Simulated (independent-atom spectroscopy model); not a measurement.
## Ion backscattering of Gd₃B₇W

Material: Gd₃B₇W, density 9.057 g/cm³ (from a DFT-relaxed cell). Calculated for a thin film: kinematic factor at the mean atomic weight, Rutherford cross section in the laboratory frame with L'Ecuyer screening, area = atoms × cross section. Energy loss, isotope splitting and nuclear resonances are left out, resolution is ideal, and atoms about as light as the ion give no peak.

Conditions: 1 MeV ⁴He ions, scattering angle 160°.

| energy (keV) | assignment | relative intensity | kinematic factor | cross section (b/sr) |
| --- | --- | --- | --- | --- |
| 221 | B | 1.1 | 0.2209 | 0.104 |
| 906 | Gd | 100.0 | 0.9060 | 22.0 |
| 919 | W | 44.3 | 0.9190 | 29.2 |
